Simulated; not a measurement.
EuO:
```
CELL_PARAMETERS angstrom
      0.00000     2.48407     2.48407
      2.48407     0.00000     2.48407
      2.48407     2.48407     0.00000
ATOMIC_POSITIONS crystal
  Eu 0.00000 0.00000 0.00000
  O  0.50000 0.50000 0.50000
```
Starting moments (μB, in the order of the atoms Eu O): 7.0 -0.1.

Relaxed with PBEsol.

### Question
Map the valence pseudo spin density (with augmentation charge, μB/Å³) on the plane through (0.000, 0.000, 0.000) spanned by u = [1, 0, 0] and v = [0, 1, -1] in lattice vectors, from PBEsol (plane waves, PAW).

### Answer
x is the fraction of u, y of v (the angle between them is 90°; rows are the nearest grid lines); atoms in the plane: Eu at (0.00, 0.00), O at (0.50, 0.50).
```
|@#-.           .-#@|
|#*-.           .-*#|
|--.             .--|
|..               ..|
|                   |
|                   |
|                   |
|                   |
|                   |
|                   |
|                   |
|                   |
|                   |
|                   |
|                   |
|..               ..|
|--.             .--|
|#*-.           .-*#|
|@#-.           .-#@|
```
Scale: ten equal steps from -0.173 (start of ' ') to 17.2 (end of '@'), in the order ' .:-=+*#%@'; x runs from 0.000 to 1.00, y from 0.000 (bottom) to 1.00 (top).

The density is the valence pseudo-density with augmentation charge, so spin densities within about 1 Å of a nucleus are not all-electron values. The whole visible feature around Eu lies in that range: it shows that the spin sits on Eu, but its maximum at the nucleus is an artefact, since 4f orbitals vanish there.

Space group Fm-3m (rock salt). The cell was relaxed with PBEsol under the symmetry of its start. Spin order of the final state: ferromagnetic, chosen from 3 collinear starts compared on coarse meshes (ties went to the first, and starts can fall back to one state), not a proven ground state. Textbook magnetic order: ferromagnetic. The 4f shell is in the valence, and the state reached may lie above the lowest one. No Hubbard U is applied. Spin–orbit coupling is left out wherever it is not named.

Potentials: the later of the program's two PAW sets.
